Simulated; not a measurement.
SiO2 (rutile, P4_2/mnm) under volume change, LDA (plane waves, PAW), shape and atoms relaxed at each volume.

```
V (Å³/atom)  E − E(relaxed) (meV/atom)  P (GPa)  gap on the k-mesh (eV)
-----------  -------------------------  -------  ----------------------
6.968                                ?        ?                       ?
7.198                             29.8    22.11                    6.56
7.428                              7.0    10.08                    6.31
7.658                              0.0    -0.01                    5.81
7.887                                ?        ?                       ?
8.117                             23.4   -15.24                    4.95
8.347                             49.2   -20.64                    4.60
```

Problem. Fill in the missing entries.

Solution. 
- 7.887, E − E(relaxed) (meV/atom): 6.2
- 7.887, P (GPa): -8.41
- 7.887, gap on the k-mesh (eV): 5.35
- 6.968, E − E(relaxed) (meV/atom): 71.5
- 6.968, P (GPa): 36.31
- 6.968, gap on the k-mesh (eV): 6.61

Problem. What does a third-order Birch–Murnaghan fit give for V₀, B₀ and B′?

Solution. V₀ = 7.66 Å³/atom, B₀ = 302 GPa, B′ = 5.2.

This is a known high-pressure phase of the composition, stishovite; the energies are static, without zero-point or thermal motion. The LDA relaxation kept the symmetry of its start; phonons on a q-mesh, run at the relaxed volume only, show no instability there.

Potentials: the later of the program's two PAW sets.
